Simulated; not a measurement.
Convex hull of Li–Ru–Se

The calculation used DFT PBE, scalar-relativistic, plane waves, PAW. All cells share a 420 eV cutoff and Γ-centred k meshes spaced at most about 0.3 Å⁻¹ (about 0.25 or finer for metals, 2π included). Spin is collinear in cells that carry moments; the others ran without spin or lost their moments.

Energies over the elements count from the elements' standard structures at the same level, with no fitted energy shifts.

Temperature and zero-point effects are left out. Weakly bound directions are ill-defined at this level, which has no dispersion term (LiSe2 R3m, RuSe3 P6_3/mmc, LiSe4 C2, LiSe6 P6/mmm). Kohn–Sham gaps at this level usually fall short of measured ones. In Li3Se2 P-3m1, LiSe P4/mmm, LiSe2 R3m, LiSe3 R-3m, LiSe4 C2 and others an odd number of electrons in the primitive cell allows no gap without spin; a larger cell or a magnetic state could open one. The reference form of Se is held partly by dispersion forces, which this level lacks. Another magnetic order may lie lower.

Database cells and invented structures were relaxed alike (other known phases may be missing); the table has the lowest at each composition. The lowest database cell of Li (-0.004) lies slightly below the reference, and the hull starts from that value.

```
  phase    lowest structure                                                         reached from  V (Å³/atom)  ΔE_f (eV/atom)  above hull (eV/atom)  gap on mesh (eV)  sum of site moments (μB/atom)
  Li6Ru     Fm-3m (No. 225)                                                   Zn6Mo type (Fm-3m)         16.7           0.241                 0.244              0.00                              -
  Li3Ru       Cmcm (No. 63)                                                     YCd3 type (Cmcm)         14.7           0.111                 0.114              0.00                              -
 Li5Ru2    P6/mmm (No. 191)                                                          random cell         18.7           0.409                 0.411              0.00                              -
  Li2Ru       R3m (No. 160)                                            3R molybdenite type (R3m)         14.5           0.123                 0.125              0.00                              -
 Li3Ru2    P4/mmm (No. 123)                                                          random cell         27.2           1.231                 1.234              0.00                           0.44
   LiRu     Fd-3m (No. 227)                                                          random cell         12.7           0.098                 0.099              0.00                              -
  LiRu2    P6/mmm (No. 191)                                                   AlB2 type (P6/mmm)         13.9           0.340                 0.341              0.00                              -
  LiRu3     Fm-3m (No. 225)                                             BiF3 (D0_3) type (Fm-3m)         13.3           0.305                 0.306              0.00                              -
  Li3Se  P6_3/mmc (No. 194)                                        Ni3Sn (D0_19) type (P6_3/mmc)         16.0          -0.843                 0.112              0.00                              -
  Ru3Se     Pm-3m (No. 221)                                            Cu3Au (L1_2) type (Pm-3m)         14.5           0.540                 0.696              0.00                              -
  Li2Se     Fm-3m (No. 225)                                           a cell as deposited in COD         18.1          -1.271                 0.000              2.98                              -
  Ru2Se    P6/mmm (No. 191)                                                   AlB2 type (P6/mmm)         15.7           0.715                 0.923              0.00                              -
 Li3Se2     P-3m1 (No. 164)                                 anti-A-type sesquioxide type (P-3m1)         18.5          -0.967                 0.177              0.00                              -
 Li4Se3     P-43m (No. 215)                                                  Ge3As4 type (P-43m)         30.7          -0.603                 0.486              0.00                              -
   LiSe    P4/mmm (No. 123)  ordered vacancies on the anion sites of rutile, changed on relaxing         17.8          -0.746                 0.208              0.00                              -
   RuSe     F-43m (No. 216)                                             zinc blende type (F-43m)         20.8           0.155                 0.467              0.00                              -
 Li2Se3     P-3m1 (No. 164)                                      A-type sesquioxide type (P-3m1)         21.8          -0.571                 0.192              0.00                              -
  LiSe2       R3m (No. 160)                                            3R molybdenite type (R3m)         23.3          -0.475                 0.161              0.00                              -
  RuSe2      Pa-3 (No. 205)                                           a cell as deposited in COD         18.0          -0.416                 0.000              0.29                              -
  LiSe3      R-3m (No. 166)                                AlF3 type (R-3c), changed on relaxing         28.1          -0.254                 0.223              0.00                              -
  RuSe3  P6_3/mmc (No. 194)                                        Ni3Sn (D0_19) type (P6_3/mmc)         24.2           0.073                 0.385              0.00                              -
  LiSe4          C2 (No. 5)                             Li between sheets of the P type, stage 1         26.1          -0.259                 0.122              0.00                              -
  LiSe6    P6/mmm (No. 191)                                                   LiC6 type (P6/mmm)         32.4           0.130                 0.402              0.00                              -
LiRuSe2     P-6m2 (No. 187)                          Li between sheets of the MoS2 type, stage 1         18.8          -0.276                 0.435              0.00                              -
```

On the hull of the phases computed: Li2Se, RuSe2. The deepest is Li2Se at -1.271 eV/atom.

LiRu in this cell would release 99 meV/atom by parting into 50.0 % Li + 50.0 % Ru (shares of atoms). Li3Se in this cell would release 112 meV/atom by parting into 25.0 % Li + 75.0 % Li2Se (shares of atoms). Li3Ru in this cell would release 114 meV/atom by parting into 75.0 % Li + 25.0 % Ru (shares of atoms). Some types were kept out of the candidates beforehand, so the set may lack a known form.
